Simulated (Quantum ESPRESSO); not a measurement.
```
CaH2OS
1.0
    3.95729     0.00000     0.00000
   -1.97864     3.42711     0.00000
    0.00000     0.00000     5.45536
Ca H S O
1 2 1 1
Direct
  0.00000   0.00000   0.06806
  0.66667   0.33333   0.52397
  0.33333   0.66667   0.40867
  0.66667   0.33333   0.76995
  0.33333   0.66667   0.22936
```
The cell was made here from a computed Materials Project entry: one of 2 O replaced by S, cell and atoms relaxed (PBE without dispersion, pw.x of a modified build of Quantum ESPRESSO, symmetry kept). The parent is Ca(HO)2 in P-3m1; whether this form has been observed was not checked. The swapped cell is a model, not a known phase. Stability against distortions was not tested.

A lattice sum over point charges, one formal value an element (Ca +2, H +1, O -2, S -2), with no Sternheimer factor, costs far less than a self-consistent run. Taken along the main axis of each site's self-consistent tensor, it gives:

```
site         V along that axis, point charges (a.u.)
-----------  ---------------------------------------
Ca (atom 1)                                    0.031
H1 (atom 2)                                   -0.258
H2 (atom 3)                                   -0.662
S (atom 4)                                     0.128
O (atom 5)                                     0.271
```

### Question
How do the values of a PBE PAW density (pw.x of Quantum ESPRESSO, JTH datasets) with the all-electron reconstruction of Petrilli and co-workers compare?

### Answer
```tsv
site	Vzz, PAW (a.u.)	PAW over point charges
Ca	0.217	6.9
H1	0.233	-0.9
H2	0.418	-0.6
S	1.916	15
O	1.188	4.4
```
Along that axis the sign differs on H1, H2.  Cores are frozen. Against all-electron runs on small test molecules, this scheme's |Vzz| missed by −3 to +1 % on H, −3 % on S, −2 to +6 % on O. Ca had no test against all-electron runs.
